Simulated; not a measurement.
## Calculated with an electronic-structure code: LuInF6, relaxation

The input file (plane waves):

```yaml
crystal:
  lattice:
    - [0.0, 5.95329, 0.0]
    - [5.95329, 0.0, 0.0]
    - [2.976645, 2.976645, -4.541638]
  atoms:
    - { symbol: In, position: [0.0, 0.0, 0.0] }
    - { symbol: Lu, position: [0.5, 0.5, 0.0] }
    - { symbol: F, position: [0.244, 0.244, 0.0] }
    - { symbol: F, position: [0.244, 0.756, 0.0] }
    - { symbol: F, position: [0.756, 0.756, 0.0] }
    - { symbol: F, position: [0.756, 0.244, 0.0] }
    - { symbol: F, position: [0.216, 0.216, 0.568] }
    - { symbol: F, position: [0.784, 0.784, 0.432] }
  symmetry: { tolerance: 0.0003 }
kpoints:
  mp_grid: { grid: [6, 6, 6], shift: [0, 0, 0] }
magnetization:
  spin_polarized: false
scf:
  occupations: { method: fermi_dirac }
  lower_state_search: "off"
hamiltonian:
  pseudopotentials: { kind: paw }
  xc: pbe
basis:
  ecutwfc: 420
  fft_grid_basis: typed
relax:
  max_steps: 80
  cell: { p_target: 0.0 }
output:
  forces: true
  stress: true
  eigenvalues: true
  bader: true
  populations: true
  elf: true
  write_potential: true
  volumetric_format: npy
  dos:
    e_range: [-12, 8]
    de: 0.05
    projected: { site_lists: { F: [F], In: [In], Lu: [Lu] } }
checkpoint:
  read: saved_state
```

The command:

```bash
dft run input.yaml --threads 2 --pin off --max-ram 3584MiB --backend cpu --events-out ev --progress --plain --runs-dir out
```

Origin of the cell: a known structure type with other elements, at an estimated volume, so it need not be a known compound.

The smearing width isn't typed, so it takes its default of 0.1 eV.

The saved state is a converged single point of the same cell.

Steps («new basis» is an SCF on plane waves selected anew at the same cell):

| step | ΔF (meV/atom) | max force component (eV/Å) | P (GPa) | volume (Å³) | SCF iterations | step was |
| --- | --- | --- | --- | --- | --- | --- |
| 1 | 0.0 | 2.977 | 1.28 | 160.96 | 7 | accepted |
| 2 | -125.7 | 1.273 | 0.65 | 154.01 | 9 | accepted |
| 3 | -118.0 | 1.423 | 2.26 | 150.43 | 9 | rejected |
| 4 | -146.1 | 0.109 | -0.06 | 153.66 | 12 | accepted |
| 5 | -146.3 | 0.004 | 0.01 | 153.52 | 5 | accepted |
| 6 | -145.1 | 0.003 | -0.13 | 153.52 | 9 | new basis |
| 7 | -145.2 | 0.002 | -0.02 | 153.32 | 6 | accepted |
| 8 | -145.1 | 0.002 | -0.03 | 153.32 | 7 | new basis |

The starting structure.

Space group I4/mmm (No. 139); the run's cell has a = 5.953 Å, b = 5.953 Å, c = 6.193 Å, α = 61.27°, β = 61.27°, γ = 90.00°. Shortest distances: F–In 1.96 Å, F–Lu 2.16 Å, F–F 2.84 Å.

After:

Space group Fm-3m (No. 225); the run's cell has a = 6.007 Å, b = 6.007 Å, c = 6.008 Å, α = 60.00°, β = 60.00°, γ = 90.00°. Shortest distances: F–In 2.10 Å, F–Lu 2.15 Å, F–F 2.97 Å.

```xyz
8
Lattice="0.0000 6.0073 0.0000 6.0073 0.0000 0.0000 3.0037 3.0037 -4.2485" Properties=species:S:1:pos:R:3 pbc="T T T"
In    0.0000    0.0000    0.0000
Lu    3.0037    3.0037    0.0000
F     1.4845    1.4845    0.0000
F     4.5228    1.4845    0.0000
F     4.5228    4.5228    0.0000
F     1.4845    4.5228    0.0000
F     3.0037    3.0037   -2.1488
F     6.0073    6.0073   -2.0997
```

```yaml
Free_energy_lowered_by: 145.1 meV/atom
Volume_change: -4.75 %
Final_pressure: -0.03 GPa
Relaxation_steps_listed: 8
```

Caveats: no spin-orbit coupling, though heavy elements are present; the exchange-correlation potential is rough where the density is thin; the relaxation held the start's symmetry, so the end may be a saddle point.

It ran for 110 s on 2 threads of Intel(R) Xeon(R) Platinum 8375C CPU @ 2.90GHz (Ice Lake), on a shared host, peak memory 0.67 GiB, from a saved density.
